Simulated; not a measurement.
Be$_{2}$C:
```yaml
crystal:
  lattice:
    - [0.00000, 2.16046, 2.16046]
    - [2.16046, 0.00000, 2.16046]
    - [2.16046, 2.16046, 0.00000]
  atoms:
    - { symbol: Be, position: [0.25000, 0.25000, 0.25000] }
    - { symbol: Be, position: [0.75000, 0.75000, 0.75000] }
    - { symbol: C, position: [0.00000, 0.00000, 0.00000] }
```

x, y and z are the axes in which the lattice vectors are written.

**Question.** Give the high-frequency dielectric tensor and the Born effective charge tensors of the independent atoms from DFPT, r²SCAN (plane waves, PAW).

**Answer.** 
ε∞:
```
6.57  0.00  0.00
0.00  6.57  0.00
0.00  0.00  6.57
```
Z* of atom 1 (Be), rows: field, columns: displacement, in e:
```
1.56  0.00  0.00
0.00  1.56  0.00
0.00  0.00  1.56
```
Z* of atom 3 (C), rows: field, columns: displacement, in e:
```
-3.11   0.00   0.00
 0.00  -3.11   0.00
 0.00   0.00  -3.11
```

Space group Fm-3m (fluorite or antifluorite type). The cell was relaxed with r²SCAN under the symmetry of its start; phonons on a q-mesh show no instability.

Potentials: the later of the program's two PAW sets.
